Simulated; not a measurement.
# SnSe: computed property card

SnSe:
```yaml
crystal:
  lattice:
    - [1.98471, -5.55873, 0.00000]
    - [1.98471, 5.55873, 0.00000]
    - [0.00000, 0.00000, 6.21694]
  atoms:
    - { symbol: Sn, position: [0.15832, 0.84168, 0.25000] }
    - { symbol: Sn, position: [0.84168, 0.15832, 0.75000] }
    - { symbol: Se, position: [0.83017, 0.16983, 0.25000] }
    - { symbol: Se, position: [0.16983, 0.83017, 0.75000] }
```

Space group Cmcm (No. 63); conventional cell a = 3.9694 Å, b = 11.1175 Å, c = 6.2169 Å, α = 90.00°, β = 90.00°, γ = 90.00°.

Method: PBE+D3(BJ) (plane waves, PAW). The cell and atoms are relaxed at this level. Other levels are named where they apply.

Cell and energy:

| Item | Result |
|---|---|
| Volume per atom | 34.29 Å³ |
| Density | 4.79 g/cm³ |
| Formation energy from the elements (no fitted shifts) | -0.32 eV/atom |

Electronic structure:

| Quantity | Result |
|---|---|
| Band gap | 0.37 eV (indirect) |
| Valence-band maximum | on the Y–C0 line, 32 % of the way from Y (k = 0.432, 0.430, 0.000 in fractions of the reciprocal vectors) |
| Conduction-band minimum | on the Σ0–Γ line, 34 % of the way from Σ0 (k = 0.185, 0.188, 0.000 in fractions of the reciprocal vectors) (2 equivalent valleys) |
| Smallest direct gap on the standard path | 0.71 eV |
| Electron effective mass | 0.29, 0.34, 1.4 mₑ (principal values) |
| Electron effective mass with spin–orbit coupling | 0.29, 0.35, 1.4 mₑ (principal values) |
| Hole effective mass | 0.31, 0.48, 2.1 mₑ (principal values) |
| Hole effective mass with spin–orbit coupling | 0.31, 0.48, 2.1 mₑ (principal values) |
| HSE06 gap on the PBE+D3(BJ) cell | 0.82 eV |
| Gap with spin–orbit coupling | 0.36 eV |

Phonons:

| Item | Value |
|---|---|
| Highest zone-centre frequency (without LO–TO term) | 185 cm^-1 |
| Zone-centre stability | unstable, softest mode 57i cm⁻¹ |

Charges:

| Quantity | Value |
|---|---|
| Bader charges | Sn +0.83, Se -0.83 e |

This is a known high-temperature phase of the composition, computed here at zero pressure and temperature. Symmetry was held in the PBE+D3(BJ) relaxation. The references are the lowest solids computed at this level, not always the standard phases. Spin–orbit coupling is left out wherever it is not named.

Potentials: the later of the program's two PAW sets.
